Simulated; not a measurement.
KLaS₂ in space group R-3m (No. 166; S on 6c, La on 3b, K on 3a), plane-wave PAW PBE, all energies at zero smearing, with the estimated change up to a 700 eV cutoff added, with one set of potentials and settings (totals compare only within such a set). Cell of 4 atoms (2 S, 1 La, 1 K): -9599.721 eV.

```tsv
element	reference phase	E (eV/atom)
S	Fddd, 32 atoms in the cell	-902.0599
La	P6_3/mmc, 4 atoms in the cell	-6250.0953
K	Im-3m, 1 atoms in the cell	-1537.7858
```

Formation energy per atom, worked out: (-9599.721 − 2×(-902.0599) − 1×(-6250.0953) − 1×(-1537.7858))/4 = -1.930 eV/atom (-186 kJ per mol of atoms), at 0 K, without zero-point energy or fitted corrections.

The workflow started from an entry of the Crystallography Open Database (COD, 300 K). Whether it is the stable phase at ambient conditions was not checked. The cell was relaxed with PBE under the symmetry of its start; whether a distortion lowers the energy is not shown. The references are the lowest solids computed at this level, not always the standard phases. Scalar-relativistic: spin–orbit coupling is off unless named, which matters more the heavier the elements.

Potentials: the later of the program's two PAW sets.
